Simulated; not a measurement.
FeBiO₃ in space group R3c (No. 161; Fe on 6a, Bi on 6a, O on 18b), PBEsol in a plane-wave PAW code. The conduction-band minimum lies at T, with 1 equivalent valley. Second derivatives d²E/dk² of the lowest band at one valley (eV·Å²), along Cartesian directions:

| direction | d²E/dk² |
|---|---|
| [100] | 2.022 |
| [010] | 2.022 |
| [001] | 1.935 |
| [110] | 2.022 |
| [101] | 1.979 |
| [011] | 1.979 |

Question: Find the principal effective masses, the density-of-states mass and the conductivity mass.

Answer: Off-diagonal terms follow from H_xy = H[110] − (H_xx + H_yy)/2, and m*/mₑ = 7.620 eV·Å² over each eigenvalue: 3.8, 3.8, 3.9. One valley's DOS mass (m₁m₂m₃)^(1/3) = 3.8, conductivity mass 3/(Σ 1/mᵢ) = 3.8 mₑ.

Question: What effective density of states Nc follows at 300 K for parabolic valleys?

Answer: Nc = 2.509e19 × 1 × (3.8)^(3/2) ≈ 1.9e20 cm⁻³.

Symmetry was held in the PBEsol relaxation, as lowered by the spin order. Magnetic state: antiferromagnetic, chosen from 4 collinear starts compared on coarse meshes (ties went to the first, and starts can fall back to one state), not a proven ground state. Textbook magnetic order: antiferromagnetic. No Hubbard U is applied. Point labels and valley counts follow the cell and symmetry of the run, lower than the named group. Spin–orbit coupling is left out wherever it is not named.

Potentials: the earlier of the program's two PAW sets. The files were generated under PBE; for other functionals the program regenerates the frozen cores, and for LDA and PBEsol the local potential too.

Edges and masses are those of Kohn–Sham bands, whose gap is no quasiparticle gap.
